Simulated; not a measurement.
**CrGaO4 at several levels of theory**

One geometry, relaxed with PBE, and single points on it; plane waves with PAW potentials, scalar-relativistic unless the row names spin-orbit coupling. Collinear spin, ending at 1.0 μB a primitive cell. +U rows take U_eff Cr 3.70 eV on the d shells. Meshes are on the primitive cell of 6 atoms. Gaps are the least over mesh and band path; pressure is positive in compression. Smearing is Gaussian, 0.01 eV.

Space group Amm2 (No. 38). a = 2.927 Å, b = 6.485 Å, c = 6.294 Å, α = 90.00°, β = 90.00°, γ = 90.00°
```tsv
atom	site	symmetry	x	y	z
Cr	2a	mm2	0.0000	0.0000	0.5062
Ga	2b	mm2	0.5000	0.0000	0.0084
O	2a	mm2	0.0000	0.0000	0.7866
O	4e	m..	0.5000	0.8136	0.4914
O	2a	mm2	0.0000	0.0000	0.2037
```

| level | cutoff (eV) | k mesh | gap (eV) | pressure (GPa) | largest moment (μB) | rough cost with bands (core-min) |
| --- | --- | --- | --- | --- | --- | --- |
| PBE | 420 | 12×8×8 | 0.15 | 0.0 | 0.94 | 3 |

Question: What do r2SCAN, PBE+U, PBEsol give on the same cell?

Answer:
```json
{"level": "r2SCAN", "cutoff (eV)": "500", "k mesh": "12×8×8", "gap (eV)": "0", "pressure (GPa)": "-7.4", "largest moment (μB)": "1.08", "rough cost with bands (core-min)": "9"}
{"level": "PBE+U", "cutoff (eV)": "420", "k mesh": "12×8×8", "gap (eV)": "0", "pressure (GPa)": "4.3", "largest moment (μB)": "1.46", "rough cost with bands (core-min)": "6"}
{"level": "PBEsol", "cutoff (eV)": "420", "k mesh": "12×8×8", "gap (eV)": "0.12", "pressure (GPa)": "-7.7", "largest moment (μB)": "0.94", "rough cost with bands (core-min)": "5"}
```

The state reached may not be the lowest one. The cell holds one magnetic atom, so it can only be ferromagnetic; an antiferromagnetic order may lie lower. The smearing is narrow for a metal on this mesh.